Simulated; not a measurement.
BC$_{3}$ in space group Cmcm (No. 63; Pearson symbol oS32) at seven volumes, the unnamed program at the r²SCAN+D4 level (PAW), shape and atoms relaxed at each. One row is withheld.

```json
[
 {"V (Å³/atom)": "8.735", "P (GPa)": "3.63"},
 {"V (Å³/atom)": "9.023", "P (GPa)": "2.09"},
 {"V (Å³/atom)": "9.311", "P (GPa)": "0.91"},
 {"V (Å³/atom)": "9.599", "P (GPa)": "0.00"},
 {"V (Å³/atom)": "9.887", "P (GPa)": "-0.64"},
 {"V (Å³/atom)": "10.174", "P (GPa)": "-1.09"},
 {"V (Å³/atom)": "10.462", "P (GPa)": "?"}
]
```

Q: Fit the shown pressures and predict the withheld one.

A: Third-order Birch–Murnaghan: P = (3/2)B₀(x^(7/2) − x^(5/2))[1 + (3/4)(B′ − 4)(x − 1)] with x = (V₀/V)^(2/3). Least squares on the six rows gives V₀ = 9.605 Å³/atom, B₀ = 25.15 GPa, B′ = 9.30. At V = 10.462, x = 0.9446 and P = -1.41 GPa. The run itself gave -1.45 GPa.

The start of the workflow was typed in or built on a structure type; neither database checked (COD, Materials Project) lists it. Its standing as an ambient phase is unchecked. The cell was relaxed with r²SCAN+D4 under the symmetry of its start; its stability against distortions is not shown here. Its formation energy is positive at this level, so the cell may be metastable or incomplete.

Potentials: the earlier of the program's two PAW sets. The files were generated under PBE; for other functionals the program regenerates the frozen cores, and for LDA and PBEsol the local potential too.
